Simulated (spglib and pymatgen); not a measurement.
**Na2CO3 in P6₃/mmc**

```cif
data_C2Na4O6
_chemical_formula_sum 'Na4 C2 O6'
_space_group_name_H-M_alt 'P63/mmc'
_space_group_IT_number 194
_space_group_name_Hall '-P 6c 2c'
_cell_length_a 5.21057
_cell_length_b 5.21057
_cell_length_c 6.07266
_cell_angle_alpha 90.000
_cell_angle_beta 90.000
_cell_angle_gamma 120.000
loop_
_atom_site_label
_atom_site_type_symbol
_atom_site_symmetry_multiplicity
_atom_site_Wyckoff_symbol
_atom_site_fract_x
_atom_site_fract_y
_atom_site_fract_z
_atom_site_occupancy
Na1 Na 2 c 0.33333 0.66667 0.25000 1
Na2 Na 2 a 0.00000 0.00000 0.00000 1
C1 C 2 d 0.66667 0.33333 0.25000 1
O1 O 6 h 0.38073 0.19036 0.25000 1
```

### Question
How many optical modes are there at Γ, of which symmetry, and which show in IR and Raman spectra?

### Answer
Point group 6/mmm, 12 atoms in the primitive cell, 36 modes. Γ = A1g + A2g + 3B1g + E1g + 4E2g + 4A2u + B1u + 2B2u + 5E1u + 2E2u. Acoustic: A2u + E1u. IR active: 3A2u + 4E1u. Raman active: A1g + E1g + 4E2g. Silent: A2g + 3B1g + B1u + 2B2u + 2E2u. (Labels as in phonopy's character tables, standard setting.)

The structure is the DFT-relaxed one (GGA, GGA+U or r2SCAN) of Materials Project entry mp-20495. (spglib and pymatgen; tolerance 0.01 Å.)
